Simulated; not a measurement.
A starting guess for Y$_{2}$N:

```
CELL_PARAMETERS angstrom
      3.45641     0.00000     0.00000
     -1.72821     2.99334     0.00000
      0.00000     0.00000     5.57591
ATOMIC_POSITIONS crystal
  N  0.00000 0.00000 0.00000
  Y  0.33333 0.66667 0.25200
  Y  0.66667 0.33333 0.74800
```

Task: What pressure and largest force component does PBE (plane waves, PAW) find here?

Result: 5.4 GPa and 1.93 eV/Å.

Task: Cell and atoms are relaxed under the start's symmetry. What changes?

Result: The volume grows by 10.5 % and the energy changes by -136 meV/atom; space group P-3m1. Structure at the end of this first relaxation, on a coarse k-mesh:
```
CELL_PARAMETERS angstrom
      3.50975     0.00000     0.00000
     -1.75488     3.03954     0.00000
      0.00000     0.00000     5.97358
ATOMIC_POSITIONS crystal
  N  0.00000 0.00000 0.00000
  Y  0.33333 0.66667 0.22263
  Y  0.66667 0.33333 0.77737
```

A made-up cell: these elements were put on the sites of a structure type; neither database checked (COD, Materials Project) lists it. Whether it is the stable phase at ambient conditions was not checked. The cell was relaxed with PBE under the symmetry of its start; whether a distortion lowers the energy is not shown. The run is not spin-polarised.

Potentials: the later of the program's two PAW sets.
